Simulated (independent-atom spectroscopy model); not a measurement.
**Photoelectron survey of Na₃FeO₃**

Material: Na₃FeO₃, density 3.054 g/cm³ (from a DFT-relaxed cell). Simulated survey. Each area is atoms × Dirac-Hartree-Slater cross section × dipole angular factor (unpolarised light) × TPP-2M mean free path, with flat transmission and tabulated elemental binding energies, so there are no chemical shifts. The TPP-2M gap parameter is set to 0, which shortens the paths if the solid is an insulator. Listed are full shells bound by more than 14 eV, with kinetic energy above 150 eV and area above 1 % of the strongest (a doublet is listed only if both partners pass the cuts on binding and kinetic energy, and then whole if its stronger partner passes 1 %); Auger lines and the 2s levels of N, O and F are left out, and shallow levels are bands in real solids.

Conditions: photon energy 1486.7 eV, 54.7° between source and analyser.

```csv
binding energy (eV),assignment,relative intensity
30.5,Na 2p,5.7
52.7,Fe 3p,15.9
63.5,Na 2s,12.2
91.3,Fe 3s,7.0
532.0,O 1s,61.5
706.8,Fe 2p3/2,63.3
719.9,Fe 2p1/2,32.4
844.6,Fe 2s,24.0
1070.8,Na 1s,100.0
```
